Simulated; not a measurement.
Ga:
```xyz
2
Lattice="1.3707 -4.0210 0.0000 1.3707 4.0210 0.0000 0.0000 0.0000 3.2960" Properties=species:S:1:pos:R:3 pbc="T T T"
Ga     1.3707    -2.9485     2.4720
Ga     1.3707     2.9485     0.8240
```

Relaxed with PBE+D3(BJ). Special points in fractions of this cell's reciprocal vectors: Γ (0.000, 0.000, 0.000); Y (-0.500, 0.500, 0.000); C0 (-0.279, 0.721, 0.000); Σ0 (0.279, 0.279, 0.000); Z (0.000, 0.000, 0.500); A0 (0.279, 0.279, 0.500); E0 (-0.279, 0.721, 0.500); T (-0.500, 0.500, 0.500); S (0.000, 0.500, 0.000); R (0.000, 0.500, 0.500).

List the band energies nearest the Fermi level at these points for DFT-PBE+D3(BJ) with PAW potentials.

In eV from the Fermi level; about four levels below and three above (degenerate sets whole), none deeper than 8.9 eV; points with the same levels are listed once.

| k | below | above |
|---|---|---|
| Γ | -2.28 -1.74 | 1.65 5.44 9.67 |
| Y | -8.69 | 3.89 4.77 5.89 |
| C0 | -5.57 -5.35 -3.97 | 4.12 4.58 6.63 |
| Z | -7.94 -7.94 | 1.54 1.54 2.38 2.38 |
| A0 | -2.44 -2.44 -1.93 -1.93 | 0.22 0.22 7.85 7.85 |
| T | -6.16 -6.16 -4.52 -4.52 | 11.13 11.13 11.75 11.75 |
| S | -6.13 -5.23 -1.52 -0.01 | 6.18 6.47 8.66 |
| R | -2.83 -2.83 -1.73 -1.73 | 1.99 1.99 4.45 4.45 |

Space group Cmcm. The workflow started from an entry of the Crystallography Open Database (COD, 248 K), which files this formula under 4 space groups. It is not the phase usual at ambient conditions (space group No. 64). The cell keeps a stress of up to 0.3 GPa. The cell was relaxed with PBE+D3(BJ) under the symmetry of its start; whether a distortion lowers the energy is not shown. The pairwise dispersion correction was not fitted to metals. Spin–orbit coupling is left out wherever it is not named.

Potentials: the later of the program's two PAW sets.
